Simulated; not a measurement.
**CoSiNi: rattling a relaxed structure**

The cell was found from a structure generator's guess, not taken from experiment.

Computed with an electronic-structure code, DFT PBE, scalar-relativistic, plane waves, PAW. Settings: cutoff 420 eV, Γ-centred mesh 14×14×14 on the computed 3-atom cell, Gaussian smearing of 0.10 eV; collinear spin from starting moments 1.4 0.0 0.4 μB.

The cell below (3 atoms, space group Immm (No. 71)) is relaxed within its symmetry.

```
CELL_PARAMETERS angstrom
-2.19012 2.20689 2.32213
2.19012 -2.20689 2.32213
2.19012 2.20689 -2.32213
ATOMIC_POSITIONS crystal
Co 0.50000 0.50000 0.00000
Si 0.00000 0.50000 0.50000
Ni 0.00000 0.00000 0.00000
```

For the test a repeat of it with 6 atoms (edges 3.88, 3.88, 6.22 Å) was strained at random (σ = 1.5 % a component), the atoms were moved at random (σ = 0.10 Å), and all was relaxed again on a coarse 6×6×4 mesh (in the run’s order of axes) with 0.20 eV smearing, with no symmetry imposed.

Another magnetic order may lie lower.

Question: What happens?

Answer: It doesn't return. The energy falls by 864 meV/atom on that mesh, the volume changes by -21.3 %, and the end has space group R-3m (No. 166) at a loose tolerance. Relaxed again on a 12×12×12 mesh with 0.10 eV smearing, the new structure lies 865 meV/atom below the first (mesh in the axes of the run's cell; the cell below is made exact in the group named). Space group R-3m (No. 166), trigonal, a = 3.773 Å, c = 17.192 Å. Co is surrounded by 3 Si at 2.33 Å, 4 Ni at 2.60–2.63 Å, 3 Co at 2.74 Å and 3 Si at 2.98 Å; Si on its first site is surrounded by 2 Ni at 2.26 Å and 6 Co at 2.33 Å; around Si on its second site lie 6 Ni at 2.26 Å and 6 Co at 2.98 Å; around Ni lie 4 Si at 2.26 Å, 3 Ni at 2.49 Å and 4 Co at 2.60–2.63 Å.

```yaml
crystal:
  lattice:
    - [1.88669, 1.08928, 5.73073]
    - [-1.88669, 1.08928, 5.73073]
    - [0.00000, -2.17856, 5.73073]
  atoms:
    - { symbol: Co, position: [0.78480, 0.78480, 0.78480] }
    - { symbol: Co, position: [0.21520, 0.21520, 0.21520] }
    - { symbol: Si, position: [0.50000, 0.50000, 0.50000] }
    - { symbol: Si, position: [0.00000, 0.00000, 0.00000] }
    - { symbol: Ni, position: [0.36842, 0.36842, 0.36842] }
    - { symbol: Ni, position: [0.63158, 0.63158, 0.63158] }
```

Wall-clock times, where recorded: PBE single point (6 atoms), 15 s; PBE cell relaxation (3 runs, 3 to 6 atoms), 75 s to 8.8 min each. They ran on 4 threads of Intel Xeon at 2.7 GHz. Launch command: `dft run input.yaml --threads 4 --pin off --max-ram 8192MiB --backend cpu --events-out ev --progress --plain --runs-dir out`. The times give a sense of scale, and aren't a controlled comparison. The hosts were shared with other jobs. The program was a development build.
